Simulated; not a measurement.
Input file for the program:

Input:
```yaml
crystal:
  lattice:
    - [5.2568855111, 0.0, 0.0]
    - [0.0, 5.0500749702, 0.0]
    - [0.0, 0.0, 5.0705546436]
  atoms:
    - { symbol: Zr, position: [0.0312732296, 0.7328277032, 0.7473269685] }
    - { symbol: Zr, position: [0.9687267704, 0.2671722968, 0.2473269685] }
    - { symbol: Zr, position: [0.4687267704, 0.7328277032, 0.2473269685] }
    - { symbol: Zr, position: [0.5312732296, 0.2671722968, 0.7473269685] }
    - { symbol: O, position: [0.2318549959, 0.4618861476, 0.5000792849] }
    - { symbol: O, position: [0.7681450041, 0.5381138524, 0.0000792849] }
    - { symbol: O, position: [0.2681450041, 0.4618861476, 0.0000792849] }
    - { symbol: O, position: [0.7318549959, 0.5381138524, 0.5000792849] }
    - { symbol: O, position: [0.3671397156, 0.9300453653, 0.6086037466] }
    - { symbol: O, position: [0.6328602844, 0.0699546347, 0.1086037466] }
    - { symbol: O, position: [0.1328602844, 0.9300453653, 0.1086037466] }
    - { symbol: O, position: [0.8671397156, 0.0699546347, 0.6086037466] }
kpoints:
  mp_grid: { grid: [5, 6, 6] }
basis: { xc_grid: 2 }
hamiltonian:
  xc: pbesol
  pseudopotentials: { paw: { folder: ./paw }, kind: paw }
scf:
  occupations: { method: gaussian, width: 0.01 }
relax:
  f_tol: 0.002
  max_steps: 60
  cell: { stress_tol: 0.03 }
output: { eigenvalues: true }
```

Output (shortened):

```
Pseudopotential: Zr, paw, valence charge 12
Pseudopotential: O, paw, valence charge 6
Functional definition: PBEsol
Crystal: 12 atoms, lattice volume = 134.611 Å³
Basis set: ecut = 420 eV, 2621 PW (Γ), exchange–correlation on 72×72×72 points (8 copies of the dense FFT grid, shifted against one another)
Bands: 60, of which v1, the nominal top of the filled ones, is band 48 counted from 1 (47 counted from 0)
Symmetry: 4 space group operations
Space group: Pca21 (ITA 29), of the structure as read, at distance tolerance 5.1e-5 Å
k-points: 48 of 180 (time reversal used)
SCF iter   1: F=—  HF=-21023.246686 eV  |F-HF|=—  |Δ(HF+E_count)|=         —  Δρ=5.27e-2  dr2=3.10e0  ethr=3.10e-3  ⟨swp⟩=5.2  Hψ=10655  notcnv=0  defer=9
preconditioner: auto → Resta (q_TF=auto, 2.579 Å⁻¹)
SCF iter   2: F=—  HF=-21023.070188 eV  |F-HF|=—  |Δ(HF+E_count)|=   1.76e-1  Δρ=3.12e-2  dr2=9.67e-1  ethr=3.10e-3  ⟨swp⟩=2.0  Hψ=3624  notcnv=0  defer=264
SCF iter   3: F=—  HF=-21023.053202 eV  |F-HF|=—  |Δ(HF+E_count)|=   1.70e-2  Δρ=1.41e-2  dr2=2.72e-1  ethr=1.01e-3  ⟨swp⟩=2.0  Hψ=4063  notcnv=0  defer=264
SCF iter   4: F=—  HF=-21023.000894 eV  |F-HF|=—  |Δ(HF+E_count)|=   5.23e-2  Δρ=2.92e-3  dr2=8.95e-3  ethr=2.83e-4  ⟨swp⟩=2.0  Hψ=4583  notcnv=0  defer=266
SCF iter   5: F=—  HF=-21023.006312 eV  |F-HF|=—  |Δ(HF+E_count)|=   5.42e-3  Δρ=7.63e-4  dr2=6.34e-4  ethr=9.33e-6  ⟨swp⟩=2.2  Hψ=4198  notcnv=0  defer=266
SCF iter   6: F=—  HF=-21023.006500 eV  |F-HF|=—  |Δ(HF+E_count)|=   1.88e-4  Δρ=6.10e-4  dr2=4.09e-4  ethr=6.61e-7  ⟨swp⟩=2.0  Hψ=4457  notcnv=0  defer=266
SCF iter   7: F=—  HF=-21023.006442 eV  |F-HF|=—  |Δ(HF+E_count)|=   5.77e-5  Δρ=8.73e-5  dr2=9.09e-6  ethr=4.26e-7  ⟨swp⟩=2.0  Hψ=3951  notcnv=0  defer=266
SCF iter   8: F=—  HF=-21023.006438 eV  |F-HF|=—  |Δ(HF+E_count)|=   4.26e-6  Δρ=1.44e-5  dr2=2.37e-7  ethr=9.47e-9  ⟨swp⟩=2.0  Hψ=4274  notcnv=0  defer=266
SCF iter   9: F=-21023.006438 eV  HF=-21023.006438 eV  |F-HF|=1.67e-9  |Δ(HF+E_count)|=   2.73e-7  Δρ=2.52e-6  dr2=8.03e-9  ethr=1.04e-10  ⟨swp⟩=12.4  Hψ=12329  notcnv=0
SCF 1 converged in 9 iterations: F = -21023.006438 eV  dr2 = 8.03e-9
relax step   1: F+E_penalty+E_count = -21023.00643797 eV  Δ(F+E_penalty+E_count) = +0.000e0 eV  max|allowed force component| = 5.810e-4 eV/Å  Δτ_max = 0.0000 Å  P = -0.003 GPa  Ω = 134.611 Å³  (9 SCF iters, dr2 threshold 1.00e-7 eV, accepted)
Crystal: 12 atoms, lattice volume = 134.611 Å³
iter 1 solved again at ethr=2.32e-8 eV; its pass at ethr=3.10e-3 eV (dr2=2.22e-5 eV) is discarded
SCF iter   1: F=—  HF=-21023.006447 eV  |F-HF|=—  |Δ(HF+E_count)|=         —  Δρ=2.82e-6  dr2=7.22e-9  ethr=2.32e-8  ⟨swp⟩=4.4  Hψ=20194  notcnv=0
preconditioner: auto → Resta (q_TF=auto, 2.579 Å⁻¹)
SCF iter   2: F=—  HF=-21023.006438 eV  |F-HF|=—  |Δ(HF+E_count)|=   9.13e-6  Δρ=1.83e-6  dr2=3.86e-9  ethr=7.52e-12  ⟨swp⟩=3.0  Hψ=5901  notcnv=0
SCF iter   3: F=—  HF=-21023.006438 eV  |F-HF|=—  |Δ(HF+E_count)|=   1.35e-9  Δρ=1.16e-6  dr2=1.59e-9  ethr=4.02e-12  ⟨swp⟩=2.0  Hψ=4406  notcnv=0
SCF iter   4: F=—  HF=-21023.006438 eV  |F-HF|=—  |Δ(HF+E_count)|=  1.71e-10  Δρ=4.25e-7  dr2=1.21e-10  ethr=1.65e-12  ⟨swp⟩=2.0  Hψ=3769  notcnv=0
SCF iter   5: F=—  HF=-21023.006438 eV  |F-HF|=—  |Δ(HF+E_count)|=  5.09e-11  Δρ=3.16e-7  dr2=4.48e-11  ethr=1.00e-12  ⟨swp⟩=4.1  Hψ=9489  notcnv=0
SCF iter   6: F=-21023.006438 eV  HF=-21023.006438 eV  |F-HF|=1.09e-11  |Δ(HF+E_count)|=  3.64e-12  Δρ=1.76e-7  dr2=1.71e-11  ethr=1.00e-12  ⟨swp⟩=4.0  Hψ=7731  notcnv=0
SCF 2 converged in 6 iterations: F = -21023.006438 eV  dr2 = 1.71e-11
relax step   2: F+E_penalty+E_count = -21023.00643797 eV  Δ(F+E_penalty+E_count) = -1.932e-9 eV  max|allowed force component| = 5.858e-4 eV/Å  Δτ_max = 0.0000 Å  P = -0.004 GPa  Ω = 134.611 Å³  stress off target by 5.06e-3 GPa  SCF on the basis re-selected at …
basis re-selected at this cell: Δ(F+E_penalty+E_count) = -1.932e-9 eV, ΔP =  0.000 GPa vs the last step
the relaxation is at rest under the 4 symmetry operations that the run kept from its start: a minimum is not shown …
SCF converged after 6 iterations
Stability not checked: this state was not tested for a lower state beside it, because too few of the mixer's solves of this state at the end of the SCF gave a …
Free energy (F): -21023.006438 eV
Harris-Foulkes:  -21023.006438 eV  (|F-HF|=1.09e-11)
Internal energy: -21023.006438 eV  (E = F + TS)
E sigma→0 (E₀):  -21023.006438 eV
Fermi energy:    13.078887 eV
--- Per-component energies (eV) ---
  E_band       = -302.273986
  E_kinetic    = 2619.195776
  E_local      = -4590.190050  (includes V_loc(G=0)·N_el)
  E_nonlocal   = 714.931709
  E_hartree    = 1571.899609
  E_xc         = -1187.853484
  E_vxc        = -1465.361638  (∫ρ·V_xc dr)
  E_paw        = -12892.295688  (= ΣΔE_a)
  E_vpaw       = -724.654994  (= ΣTr[D̂ρ^β])
  E_aug_tail   = 0.006117  (compensation charges beyond the density's cutoff)
  E_ewald      = -7259.645615
  E_core_change = 0.945187  (= ΣΔE_core)
  E_smearing   =  0.000000  (= −TS)
  E_closure    = 0.000000  (closes the sum)
  Σ components = -21023.006438   (vs F -21023.006438, Δ=0.00e0)
  [band-id]    e_kinetic+e_local+e_nonlocal+2·e_hartree+e_vxc+e_vpaw+e_augmentation_tail = -302.273862   (vs E_band -302.273986, Δ=1.25e-4)
--- Forces (eV/Å), atoms counted from 1 ---
  atom   1  Zr     0.00001677     0.00058576    -0.00036993
  atom   2  Zr    -0.00001677    -0.00058576    -0.00036993
  atom   3  Zr    -0.00001677     0.00058576    -0.00036993
  atom   4  Zr     0.00001677    -0.00058576    -0.00036993
  atom   5  O      0.00026435     0.00041958     0.00007582
  atom   6  O     -0.00026435    -0.00041958     0.00007582
  atom   7  O     -0.00026435     0.00041958     0.00007582
  atom   8  O      0.00026435    -0.00041958     0.00007582
  atom   9  O     -0.00027748     0.00021034     0.00029413
  atom  10  O      0.00027748    -0.00021034     0.00029413
  atom  11  O      0.00027748     0.00021034     0.00029413
  atom  12  O     -0.00027748    -0.00021034     0.00029413
  max |Σ_I F_I| component: 1.22e-7 eV/Å
--- Stress (GPa, compression-positive) ---
       -0.003444       0.000000       0.000000
        0.000000      -0.001997       0.000000
        0.000000       0.000000      -0.005063
  P = ⅓ Tr σ = -0.0035 GPa (-0.035 kbar)
--- Band table (eV; the first three rows and the last of 48) ---
  k-point 0: bands = ["-36.2597", "-36.1940", "-36.1928", "-36.1887", "-14.9498", "-14.9465", "-14.9267", "-14.4983", "-14.4093", "-14.3901", "-14.3857", "-14.3480", "-14.3265", "-14.2001", "-14.1730", "-14.1604", "-6.5460", "-5.4128", "-5.2497", "-5.2237", …
  k-point 1: bands = ["-36.2549", "-36.1939", "-36.1935", "-36.1928", "-14.9172", "-14.9067", "-14.9036", "-14.5336", "-14.4212", "-14.4023", "-14.4016", "-14.3469", "-14.3045", "-14.2118", "-14.2091", "-14.1846", "-6.4181", "-5.3943", "-5.2532", "-5.1969", …
  k-point 2: bands = ["-36.2420", "-36.2065", "-36.1936", "-36.1930", "-14.8382", "-14.8291", "-14.8007", "-14.6297", "-14.5111", "-14.4059", "-14.3880", "-14.3853", "-14.2872", "-14.2693", "-14.2417", "-14.2135", "-6.0747", "-5.3490", "-5.2676", "-5.2585", …
  k-point 47: bands = ["-36.2104", "-36.2104", "-36.2069", "-36.2069", "-14.9185", "-14.9185", "-14.9047", "-14.9047", "-14.3132", "-14.3132", "-14.2808", "-14.2808", "-14.2461", "-14.2461", "-14.2233", "-14.2233", "-5.6348", "-5.6348", "-5.5898", "-5.5898", …
--- Relaxed structure (1 steps of the walk, 1 accepted, 1 SCFs on fresh bases) ---
  F+E_penalty+E_count = -21023.00643797 eV   max|allowed force component| = 5.858e-4 eV/Å   (the final SCF, on the basis selected at the relaxed cell)
  cell:  # Å, volume = 134.6114 Å³
    - [5.2568855111, 0.0, 0.0]
    - [0.0, 5.0500749702, 0.0]
    - [0.0, 0.0, 5.0705546436]
  atoms:
    - { symbol: Zr, position: [0.0312732296, 0.7328277032, 0.7473269685] }
    - { symbol: Zr, position: [0.9687267704, 0.2671722968, 0.2473269685] }
    - { symbol: Zr, position: [0.4687267704, 0.7328277032, 0.2473269685] }
    - { symbol: Zr, position: [0.5312732296, 0.2671722968, 0.7473269685] }
    - { symbol: O, position: [0.2318549959, 0.4618861476, 0.5000792849] }
    - { symbol: O, position: [0.7681450041, 0.5381138524, 7.92849e-5] }
    - { symbol: O, position: [0.2681450041, 0.4618861476, 7.92849e-5] }
    - { symbol: O, position: [0.7318549959, 0.5381138524, 0.5000792849] }
    - { symbol: O, position: [0.3671397156, 0.9300453652999999, 0.6086037466] }
    - { symbol: O, position: [0.6328602844, 0.0699546347, 0.1086037466] }
    - { symbol: O, position: [0.1328602844, 0.9300453652999999, 0.1086037466] }
    - { symbol: O, position: [0.8671397156000001, 0.0699546347, 0.6086037466] }
```

Cost: roughly 100 core-seconds on shared cores.

Space group Pca2_1. Symmetry was held in the PBEsol relaxation. The run is not spin-polarised. Spin–orbit coupling is left out wherever it is not named.

Potentials: the earlier of the program's two PAW sets. The files were generated under PBE; for other functionals the program regenerates the frozen cores, and for LDA and PBEsol the local potential too.

The program is a plane-wave DFT code.
